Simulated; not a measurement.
Relaxed hypothetical NbAs (CsCl type):

```yaml
crystal:
  lattice:
    - [6.36042, 0.00000, 0.00000]
    - [3.18021, 3.18021, 0.00000]
    - [0.00000, 0.00000, 3.18021]
  atoms:
    - { symbol: Nb, position: [0.00000, 0.00000, 0.00000] }
    - { symbol: Nb, position: [0.50000, 0.00000, 0.00000] }
    - { symbol: As, position: [0.00000, 0.50000, 0.50000] }
    - { symbol: As, position: [0.50000, 0.50000, 0.50000] }
```

The atoms are displaced by Q × the pattern below (from a DFPT mode at M = (0.5, 0.5, 0.0), largest move 1; Q in Å), at fixed cell. (q is in reciprocal vectors of the primitive cell; the cell shown is doubled to hold the pattern.)

```json
[
 {"atom": "Nb1", "x": "0.000", "y": "0.000", "z": "-1.000"},
 {"atom": "Nb2", "x": "0.000", "y": "0.000", "z": "1.000"}
]
```

Atoms not listed stay in place.

Calculation: PBEsol (plane waves to 420 eV, PAW, scalar-relativistic). k mesh 15×15×15 (Γ-centred), Fermi-Dirac smearing 0.05 eV. E stands for the smeared free energy. With partly filled bands, energies and forces of such displacements shift with the k mesh and the smearing. NbAs is run without spin polarisation. NbAs was placed on the CsCl prototype; in this space group it isn't among the measured cells at hand, so it is a hypothetical phase, unless it forms under other conditions. NbAs was relaxed with its symmetry unable to fall. The zero of ΔE is the undisplaced structure. The last digit holds for this mesh only.

```csv
Q (Å),ΔE (meV/cell)
-0.2800,737.2
-0.2333,520.8
-0.1867,337.6
-0.1400,191.6
-0.0933,withheld
-0.0467,21.4
0.0000,0.0
0.0467,21.4
0.0933,withheld
0.1400,191.6
0.1867,337.6
0.2333,520.8
0.2800,737.2
```

Problem. Fit an even polynomial form (powers 2, 4, 6) to the given rows and predict ΔE at Q = -0.0933.

Solution. Least squares on the 11 given rows: ΔE = (9868)·Q² + (-4560)·Q⁴ + (-17400)·Q⁶, in meV/cell with Q in Å; root-mean-square residual 0.07 meV/cell. At -0.0933 the fit gives 85.5 meV/cell; the calculation gives 85.5 meV/cell, the same to the digits shown. The quadratic term alone would give 85.9 meV/cell.

(For displaced atoms, the force is minus the slope of the energy, and its curvature is a force constant, which sets phonon frequencies.)
